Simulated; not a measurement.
Input:

FeGe:
```yaml
crystal:
  lattice:
    - [3.50865, 0.00000, 0.00000]
    - [0.00000, 3.50865, 0.00000]
    - [0.00000, 0.00000, 4.80339]
  atoms:
    - { symbol: Ge, position: [0.00000, 0.00000, 0.00000] }
    - { symbol: Fe, position: [0.00000, 0.00000, 0.50000] }
    - { symbol: Ge, position: [0.50000, 0.50000, 0.50000] }
    - { symbol: Fe, position: [0.50000, 0.50000, 0.00000] }
```
The run is spin-polarised.

This is the PBE-relaxed structure.

**Question.** All from the unnamed program at the PBE level (PAW), unless another level is named. Give the magnetic order.

**Answer.** antiferromagnetic.

Space group I4/mmm. A made-up cell: these elements were put on the sites of a structure type; neither database checked (COD, Materials Project) lists it. COD files the formula under space group No. 198, so this cell is another polymorph or a model. Its standing as an ambient phase is unchecked. The PBE relaxation kept the symmetry of its start, as lowered by the spin order; its stability against distortions is not shown here. Magnetic state: antiferromagnetic, chosen from 3 collinear starts compared on coarse meshes (ties went to the first, and starts can fall back to one state), not a proven ground state.

Potentials: the later of the program's two PAW sets.
